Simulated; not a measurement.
**Notes on Rb**

```
Rb
1.0
    -2.80151    2.74227    2.80968
     2.77210   -2.73771    2.77572
     2.81630    2.75250   -2.80513
Rb
1
Direct
  0.01528 0.02469 0.05002
```

Level: BLYP, no spin polarisation; 420 eV; 5×5×5 Γ-centred mesh; tetrahedron occupations; fixed geometry.

Q: Is there a gap?

A: It is a metal, with about 1.1 states/eV a cell as the mean within 0.25 eV of the Fermi level, mostly Rb s (90 %).

Q: What do density and ELF say about some of the short contacts?

A: Rb–Rb at 4.78 Å: least valence density 0.02 e/Å³ and ELF 0.13 there, so no covalent bond. Both are smooth PAW fields, read partly inside the augmentation spheres.

Q: Is the cell too large or too small?

A: The pressure is 0.3 GPa (compression positive), so with the atoms held at these fractions the cell is close to zero pressure.

Origin: a cell with some sites substituted, so it need not be a known compound. Caveats: empty levels are not fully converged; the k mesh is coarse if the cell is a metal; forces and stress under tetrahedra may miss the slope of the energy; forces of this functional can be a tenth off on these datasets.

Time and hardware: the run behind this took 7 s of wall time on 2 threads (processor not recorded). The program was a development build.
